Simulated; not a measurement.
Input:

SnS:
```
CELL_PARAMETERS angstrom
     11.34424     0.00000     0.00000
      0.00000     3.95528     0.00000
      0.00000     0.00000     4.55348
ATOMIC_POSITIONS crystal
  Sn 0.62087 0.25000 0.36428
  Sn 0.37913 0.75000 0.63572
  Sn 0.87913 0.75000 0.86428
  Sn 0.12087 0.25000 0.13572
  S  0.34802 0.25000 0.01237
  S  0.65198 0.75000 0.98763
  S  0.15198 0.75000 0.51237
  S  0.84802 0.25000 0.48763
```

This is the r²SCAN-relaxed structure. Tensor components refer to the Cartesian frame of this cell.

### Question
All from r²SCAN in a plane-wave PAW code, unless another level is named. Predict the smallest direct gap on the standard path.

### Answer
1.52 eV.

### Question
Predict the band gap.

### Answer
1.17 eV (indirect).

### Question
Next, the formation energy from the elements (no fitted shifts)?

### Answer
-0.49 eV/atom.

### Question
What about the conduction-band minimum?

### Answer
on the Y–Γ line, 33 % of the way from Y (k = 0.000, 0.336, 0.000) (2 equivalent valleys).

### Question
Predict the valence-band maximum.

### Answer
on the Γ–Z line, 92 % of the way from Γ (k = 0.000, 0.000, 0.461).

Space group Pnma. The cell was relaxed with r²SCAN under the symmetry of its start. A crystal of weakly bound layers computed without a dispersion correction: the cell and the soft elastic constants depend strongly on that. The references are the lowest solids computed at this level, not always the standard phases. Spin–orbit coupling is left out wherever it is not named.

Potentials: the later of the program's two PAW sets.
